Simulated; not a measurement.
# Pressure gauges and gaskets: equation-of-state parameters at work

A comparison from first-principles data. Bulk modulus and its pressure derivative give the pressure that a small compression needs; a soft, simple solid makes a sensitive pressure gauge, a stiff one a good anvil or seat.

NaCl serves as the reference. Hydrostatic compression by 2 % of the volume (V₀/V = 1.0204), no change of phase.

**Data**

Levels of theory: B₀, B₀′: r²SCAN, Birch–Murnaghan fit of energy against volume; volume per atom: r²SCAN, relaxed cell.

The figures follow from the printed values by these rules: linear estimate = B₀ × compression; P = (B₀/B₀′)[(V₀/V)^B₀′ − 1]; modulus under load = B₀ + B₀′P; relative pressure = P/P_ref.

| crystal | B₀ (GPa) | B₀′ | V (Å³/atom) | linear estimate (GPa) | Murnaghan pressure (GPa) | modulus there (GPa) | pressure (relative) |
|---|---|---|---|---|---|---|---|
| NaCl (rock salt), reference | 27.5 | 4.7 | 22.04 | 0.55 | 0.5826 | 30.2 | 1.00 |
| LiNbO3 (R-3c, hR10) | 158 | 4.9 | 10.62 | 3.2 | 3.354 | 174 | 5.8 |
| ZnS (wurtzite) | 78.2 | 4.3 | 19.59 | 1.6 | 1.650 | 85.3 | 2.8 |
| SiO2 (P6₂22, hP9) | 144 | 2.2 | 13.65 | 2.9 | 2.974 | 151 | 5.1 |
| BaTiO3 (R3m, slightly distorted cubic perovskite) | 116 | 7.3 | 13.03 | 2.3 | 2.524 | 134 | 4.3 |
| PbO2 (rutile) | 133 | 6.0 | 14.10 | 2.7 | 2.855 | 150 | 4.9 |
| ZrO2 (P4₂/nmc) | 179 | 5.9 | 11.30 | 3.6 | 3.839 | 202 | 6.6 |
| fcc Pd | 185 | 5.5 | 14.91 | 3.7 | 3.951 | 207 | 6.8 |
| CoGa (CsCl type) | 184 | 5.4 | 11.58 | 3.7 | 3.926 | 205 | 6.7 |

Runs started from generated or typed cells of the structure named: NaCl; ZnS; ZrO2; fcc Pd. Not checked to be the ambient phase: SiO2 (P6₂22, hP9); BaTiO3 (R3m, slightly distorted cubic perovskite). No claim is made that these are known or stable phases: LiNbO3 (R-3c, hR10). Over 15 meV/atom above the lowest phase of their formula at hand: LiNbO3 (R-3c, hR10) (32 meV/atom, r²SCAN), ZrO2 (27 meV/atom, r²SCAN). Known as high-temperature phases, here as static cells: SiO2 (P6₂22, hP9), ZrO2. The SiO2 cell is ideal β-quartz held in its symmetry, which keeps the tetrahedra from tilting as they do in real quartz; its B₀ is therefore far above that of ordinary quartz, which is a soft crystal. The LiNbO3 cell is the nonpolar (paraelectric) form, not the ferroelectric crystal of room temperature. Known as low-temperature phases: BaTiO3 (R3m, slightly distorted cubic perovskite). Magnetic states: CoGa ferromagnetic, as set for this run. Magnetic at some levels of our runs and not at others: CoGa. Functionals of the SCAN family are commonly reported to give itinerant 3d magnets too large moments and volumes. Spin–orbit coupling is left out unless named.

**Worked example**

For ZrO2, step by step:

1. linear estimate: 179 × 2/100 = 3.6 GPa
2. P = (179/5.9) × (1.0204^5.9 − 1) = 3.839 GPa
3. modulus there: 179 + 5.9 × 3.839 = 202 GPa
4. relative pressure: 3.839/0.5826 = 6.6

**Result**

Ranking by relative pressure, highest first: fcc Pd (6.8 ± 0.34) ≈ CoGa (6.7 ± 0.34) ≈ ZrO2 (6.6 ± 0.33), LiNbO3 (R-3c, hR10) (5.8 ± 0.29), SiO2 (P6₂22, hP9) (5.1 ± 0.26) ≈ PbO2 (4.9 ± 0.25), BaTiO3 (R3m, slightly distorted cubic perovskite) (4.3 ± 0.22), ZnS (2.8 ± 0.14), NaCl (1.00 ± 0.050). The ± follows from allowances picked for this note (B₀ 5 %, B₀′ 0.4), carried to first order and added in quadrature, each row's own inputs moving alone; ≈ joins neighbours closer than their two ± added in quadrature.

The usual expectation is that B₀ falls with volume per atom (a modulus is an energy per volume, so compact lattices are stiff). These rows show that weakly (rank correlation −0.53 over 9 rows); without fcc Pd it is −0.83.

**Caveats**

B₀′ is the least certain number of such a fit, often by half a unit. Where several phases of a formula are at hand, those over 0.1 eV/atom above the lowest were not drawn (by r²SCAN where it compared them, else by the largest value; a layered or molecular lowest phase counts only with a dispersion term); other phases could lie lower still. The rows are a sample and no shortlist: familiar crystals first, some related and some not, whatever their agreement with measurement; tables with many equal figures were not kept. Limits of the draw: no layered crystals, B₀′ of 2 to 8; no unfamiliar magnets, and cubic perovskites only if shown or known to be stable. As a rule kept out of such tables: 4f compounds, open-shell compounds run without a Hubbard term, cells found unstable in the tests at hand, cells close to a higher symmetry, and runs set to a pressure or over 12 % in volume from the crystal's fullest run.
